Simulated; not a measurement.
**Is this SnO3 stable against decomposition?**

Level of theory: DFT PBE, scalar-relativistic, plane waves, PAW. All cells share a 420 eV cutoff and Γ-centred k meshes spaced at most about 0.3 Å⁻¹ (about 0.25 or finer for metals, 2π included). No spin polarisation.

Energies over the elements count from the elements' standard structures at the same level (O₂ as a molecule), with no fitted energy shifts. The references include grey tin.

All energies are static (0 K, no zero-point motion).

The competitors are the elements and 5 reference phases of this chemical system (from databases or known types: Sn2O, Sn3O, Sn3O4, SnO, SnO2), relaxed at the same level; other known phases may be missing.

The candidate was reached from: Sc3Pb type (I4/mmm).

```cif
data_structure
_symmetry_space_group_name_H-M 'I4/mmm'
_symmetry_Int_Tables_number 139
_cell_length_a 3.1148
_cell_length_b 3.1148
_cell_length_c 8.3602
_cell_angle_alpha 90.000
_cell_angle_beta 90.000
_cell_angle_gamma 90.000
_cell_volume 81.11
loop_
_atom_site_label
_atom_site_type_symbol
_atom_site_symmetry_multiplicity
_atom_site_Wyckoff_symbol
_atom_site_fract_x
_atom_site_fract_y
_atom_site_fract_z
_atom_site_occupancy
Sn1 Sn 2 a 0.00000 0.00000 0.00000 1
O1 O 4 d 0.00000 0.50000 0.25000 1
O2 O 2 b 0.50000 0.50000 0.00000 1
```

The lowest competing mixture at this composition:

```
 phase         space group             source  share of atoms  ΔE_f (eV/atom)
O₂ gas                   -            element          0.2500           0.000
  SnO2  P4_2/mnm (No. 136)  Materials Project          0.7500          -1.612
```

**Question.** What are the hull's energy here, the candidate's formation energy and its margin?

**Answer.** The hull lies at -1.209 eV/atom, the weighted sum of the last column. The candidate has 0.186 eV/atom, which is 1.40 eV/atom above it (1.39 eV/atom from unrounded values). The candidate matches no cell in the subsets of the Crystallography Open Database and the Materials Project at hand. Such a cell could exist only far from equilibrium.
